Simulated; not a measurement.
Surface loss at microwave frequencies, Drude damping in the near infrared and electronic heat conduction all follow from the resistivity and the plasma energy of a metal.

bcc W serves as the reference. Frequency 30 GHz, photon energy 0.8 eV, T = 300 K, Lorenz number 2.44×10⁻⁸ WΩ/K². All rows are cubic metals, run without spin polarisation.

Levels of theory: resistivity, plasma energy, N(E_F): PBEsol, Boltzmann equation with harmonic phonons, 300 K, mean over directions.

Not checked to be the ambient phase: PdCu (CsCl type); ZrZn (CsCl type); LuAu (CsCl type). Spin–orbit coupling is left out unless named.

Working rules: R_s = √(πfμ₀ρ) = 6.283 mΩ × √(f ρ); ħγ = ħε₀ω_p²ρ = 0.1345 meV × (ħω_p)² ρ; quality = ω/γ; κ_e = L₀T/ρ = 732/ρ.

| crystal | ρ (μΩ·cm) | ħω_p (eV) | N(E_F) (states/eV/atom) | surface resistance (mΩ) | damping ħγ (meV) | Drude quality | electronic κ (W/(m·K)) |
|---|---|---|---|---|---|---|---|
| PdCu (CsCl type) | 4.6 | 6.0 | 0.85 | 74 | 22.3 | 36 | 160 |
| ZrZn (CsCl type) | 28 | 2.1 | 0.17 | 180 | 16.6 | 48 | 26 |
| LuAu (CsCl type) | 19 | 5.8 | 0.47 | 150 | 55.9 | 14 | 39 |
| bcc W, reference | 5.1 | 7.9 | 0.44 | 78 | 42.8 | 19 | 140 |

Question: A slip was made in one value of «damping ħγ (meV)» and carried on. Locate it and redo the row.

Answer: The row of LuAu (CsCl type) shows 55.9. From its own inputs, ħγ = 0.1345 × 5.8² × 19 = 86.0 meV. Carried on: Drude quality: 800/86.0 = 9.3. The other rows agree with the rules.

With the correction: By Drude quality (highest first): ZrZn (CsCl type) (48 ± 9.0), PdCu (CsCl type) (36 ± 6.7), bcc W (19 ± 3.5), LuAu (CsCl type) (9.3 ± 1.7). The ± follows from allowances picked for this note (resistivity 12 %, plasma energy 4 %, 12 % for the model), carried to first order and added in quadrature; ≈ joins neighbours closer than their two ± added in quadrature. At the edge of that rule, so that a last digit could turn the call: PdCu (CsCl type) and ZrZn (CsCl type). On this figure 2 of 3 candidates do clearly better than the reference.

Only phonon scattering is included, so films lose more. Interband absorption, often the larger optical loss, is outside the Drude quality. Resistivities move by up to 12 % from half the mesh. The rows are a sample of cubic metals; oxides, V to Ni (no spin in these runs) and Tl, Pb, Bi were not drawn. Limits of the draw: cubic metals without O, V to Ni, Tl, Pb or Bi. As a rule kept out of such tables: 4f compounds, open-shell compounds run without a Hubbard term, cells found unstable in the tests at hand, cells close to a higher symmetry, and runs set to a pressure or over 12 % in volume from the crystal's fullest run.
